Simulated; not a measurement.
InHO₂:
```
InHO2
1.0
    4.52066     0.00000     0.00000
    0.00000     5.28231     0.00000
    0.00000     0.00000     3.28791
In H O
2 2 4
Cartesian
  2.26033   2.64116   1.64396
  0.00000   0.00000   0.00000
  2.26033   0.00000   1.64396
  0.00000   2.64116   0.00000
  1.26108   4.59009   1.64396
  3.25957   0.69223   1.64396
  3.52141   3.33338   0.00000
  0.99925   1.94893   0.00000
```

Relaxed with PBEsol.

**Question.** Decompose the optical modes at the zone centre into irreducible representations, and say which are infrared and Raman allowed.

**Answer.** Point group mmm: Γ_opt = 2Ag + 3Au + 2B1g + 2B1u + B2g + 5B2u + B3g + 5B3u. Infrared: B1u, B2u, B3u. Raman: Ag, B1g, B2g, B3g.

**Question.** Assign frequencies (DFPT, the unnamed program at the PBEsol level (PAW); without the LO–TO term).

**Answer.** B2u 321i, B3u 318i, Au 101, B3u 222, B2u 223, B2g 329, B3g 333, B1u 334, Au 394, B2u 407, Ag 409, B3u 429, B1g 552, B2u 563, B3u 634, Ag 644, B1g 690, Au 1291, B1u 1313, B2u 1431, B3u 1432 cm⁻¹.

Subscripts of B labels follow the axes of the standard setting.

Space group Pnnm. The workflow started from a Materials Project entry (that database holds measured and hypothetical structures alike); the Crystallography Open Database copy checked does not list it. COD files the formula under space group No. 31, so this cell is another polymorph or a model. Its standing as an ambient phase is unchecked. Symmetry was held in the PBEsol relaxation. At this level the phase is dynamically unstable (imaginary phonons).

Potentials: the later of the program's two PAW sets.
